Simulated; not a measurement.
VH4: balancing the decomposition

These are results of DFT PBE, scalar-relativistic, plane waves, PAW, not measurements. All cells share a 420 eV cutoff and Γ-centred k meshes spaced at most about 0.3 Å⁻¹ (about 0.25 or finer for metals, 2π included). Spin is collinear in cells that carry moments; the others ran without spin or lost their moments.

The zero of energy is the elements' standard structures at the same level (H₂ as a molecule); no fitted shifts are applied.

Temperature and zero-point effects are left out. With hydrogen, zero-point motion can shift formation energies by some tens of meV/atom. The magnetic state reached may not be the lowest.

A trial structure of VH4 (reached from: Ni4Mo type (I4/m); relaxed: space group I4/m (No. 87), a = 4.285 Å, c = 2.742 Å) has a formation energy of 0.206 eV/atom. At its composition the lowest mixture among the elements and 3 reference phases computed alike (others may be missing) consists of these:

```
      phase             source  ΔE_f (eV/atom)
   H2 (gas)            element           0.000
VH2 (Fm-3m)  Materials Project          -0.210
```

Problem. Write the balanced decomposition and find its energy per atom, per formula unit and per mole of formula units.

Solution. Balancing V and H gives VH4 → H2 + VH2. The left side holds 5 atoms, and the products take 2/5 (H2) and 3/5 (VH2) of them. The mixture therefore lies at 2/5 × (0.000) + 3/5 × (-0.210) = -0.126 eV/atom. The reaction energy is -0.126 − (0.206) = -0.332 eV/atom. Times 5 atoms that is -1.660 eV per VH4, and times 96.485 it is -160 kJ per mole of VH4. Decomposition is downhill, so the trial structure is unstable against this mixture. Entropy of the gas would favour the products further at finite temperature.
